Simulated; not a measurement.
WB:
```yaml
crystal:
  lattice:
    - [3.01536, 0.00000, 0.00000]
    - [-1.50768, 2.61138, 0.00000]
    - [0.00000, 0.00000, 32.00000]
  atoms:
    - { symbol: B, position: [0.33333, 0.66667, 0.50000] }
    - { symbol: B, position: [0.66667, 0.33333, 0.50000] }
    - { symbol: W, position: [0.00000, 0.00000, 0.54528] }
    - { symbol: W, position: [0.00000, 0.00000, 0.45472] }
```
Free-standing layer in the xy plane with vacuum along z and no interaction between images.

Relaxed with r²SCAN+D4.

Q: All from plane-wave PAW r²SCAN+D4, unless another level is named. Give the electronic character.

A: metallic.

Q: What about the work function?

A: 4.77 eV.

Q: Predict the gap with spin–orbit coupling.

A: none.

Space group P6/mmm (hexagonal MBene M2B2-type). The layer was typed in or built on a layer type; whether it exists free-standing was not checked. The cell was relaxed with r²SCAN+D4 under the symmetry of its start; its stability against distortions is not shown here. No spin polarisation was allowed. Spin–orbit coupling is left out wherever it is not named.

Potentials: the later of the program's two PAW sets.
